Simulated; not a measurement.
ReSiB:
```
CELL_PARAMETERS angstrom
      1.52708    -6.93149     0.00000
      1.52708     6.93149     0.00000
      0.00000     0.00000     3.12052
ATOMIC_POSITIONS crystal
  Si 0.70182 0.29818 0.25000
  Si 0.29818 0.70182 0.75000
  B  0.47944 0.52056 0.75000
  B  0.52056 0.47944 0.25000
  Re 0.11620 0.88380 0.75000
  Re 0.88380 0.11620 0.25000
```

Relaxed with r²SCAN. Special points in fractions of this cell's reciprocal vectors: Γ (0.000, 0.000, 0.000); Y (-0.500, 0.500, 0.000); C0 (-0.262, 0.738, 0.000); Σ0 (0.262, 0.262, 0.000); Z (0.000, 0.000, 0.500); A0 (0.262, 0.262, 0.500); E0 (-0.262, 0.738, 0.500); T (-0.500, 0.500, 0.500); S (0.000, 0.500, 0.000); R (0.000, 0.500, 0.500).

### Question
List the band energies nearest the Fermi level at these points for plane-wave PAW r²SCAN.

### Answer
In eV from the Fermi level; about four levels below and three above (degenerate sets whole), none deeper than 8.9 eV; points with the same levels are listed once.

```
k                     below                above
--  -----------------------  -------------------
Γ   -1.93 -1.32 -0.35 -0.35       1.26 2.99 3.24
Y   -1.20 -0.58 -0.46 -0.24       2.74 3.27 4.10
C0  -3.56 -1.76 -1.23 -1.15       1.07 1.46 1.89
Z   -2.79 -2.79 -1.54 -1.54  1.50 1.50 2.77 2.77
A0  -4.79 -4.79 -3.35 -3.35  0.07 0.07 1.87 1.87
T   -2.80 -2.80 -2.00 -2.00  1.53 1.53 3.50 3.50
S   -3.55 -1.73 -1.59 -0.78       0.74 1.76 1.92
R   -4.58 -4.58 -3.50 -3.50  0.34 0.34 1.82 1.82
```

Space group Cmcm. The start of the workflow was typed in or built on a structure type; neither database checked (COD, Materials Project) lists it. Whether it is the stable phase at ambient conditions was not checked. Symmetry was held in the r²SCAN relaxation; its stability against distortions is not shown here. The run is not spin-polarised. Scalar-relativistic: spin–orbit coupling is off unless named, which matters more the heavier the elements.

Potentials: the earlier of the program's two PAW sets. The files were generated under PBE; for other functionals the program regenerates the frozen cores, and for LDA and PBEsol the local potential too.
